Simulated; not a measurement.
According to DFT-PBE with PAW potentials, GaPt$_{3}$N in the anti-perovskite structure (Pm-3m) relaxes to a = 4.203 Å. Ga has 12 nearest neighbours from 2.97 Å (cuboctahedral); N has 6 nearest neighbours from 2.10 Å (octahedral). Against the elements it lies at 0.49 eV/atom, with no fitted shifts.

Electronic character: metallic (no gap). Gap from PBE with spin–orbit coupling: none (metallic).

An equation-of-state fit gives a bulk modulus of 1800 kbar.

The start of the workflow was typed in or built on a structure type; neither database checked (COD, Materials Project) lists it. Whether it is the stable phase at ambient conditions was not checked. Symmetry was held in the PBE relaxation; its stability against distortions is not shown here. The run is not spin-polarised. The volume moved by 24 % from the start of the relaxation. Its formation energy is positive at this level, so the cell may be metastable or incomplete. The references are the lowest solids computed at this level, not always the standard phases (solids in place of the gases). Spin–orbit coupling is left out wherever it is not named.

Potentials: the earlier of the program's two PAW sets.
